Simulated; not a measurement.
Task: Monolayer Zr₂S (1T M2X-type, P-3m1 in the vacuum cell, 3 atoms) is relaxed with r²SCAN+D4 (plane waves, PAW). What in-plane lattice and thickness result?

Result: a = 3.542 Å; 2.78 Å between the outermost nuclei.

Electronic character: metallic. Work function: 4.20 eV. Gap with spin–orbit coupling: none. Bader charges: Zr +0.98, S -1.97 e.

The layer was typed in or built on a layer type; whether it exists free-standing was not checked. The cell was relaxed with r²SCAN+D4 under the symmetry of its start; its stability against distortions is not shown here. The run is not spin-polarised. Spin–orbit coupling is left out wherever it is not named.

Potentials: the later of the program's two PAW sets.
